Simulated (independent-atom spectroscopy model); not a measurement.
Simulated ion backscattering from a thin film (Rutherford cross sections with L'Ecuyer screening, mean atomic weights, no energy loss or resonances); ideal resolution, and atoms about as light as the ion give no peak. Conditions: 1 MeV ⁴He ions, scattering angle 170°.

Question: Which composition gives this spectrum?

```
energy (keV)  relative intensity
         597                 5.8
         861                55.4
         900               100.0
```

In this model the signal per atom, relative to the largest, is 0.0579 for the peak at 597, 0.554 for the peak at 861, 1.00 for the peak at 900.

A. SmPPd
B. SmP₂Pd₂
C. Sm₂P₂Pd
D. Sm₃P₆Pd₂₀

Answer: A. Assignments: 597 P, 861 Pd, 900 Sm. Intensity over signal per atom gives P 5.8/0.0579 ≈ 100, Pd 55.4/0.554 ≈ 100, Sm 100.0/1.00 ≈ 100, in the ratio 1 : 1 : 1.
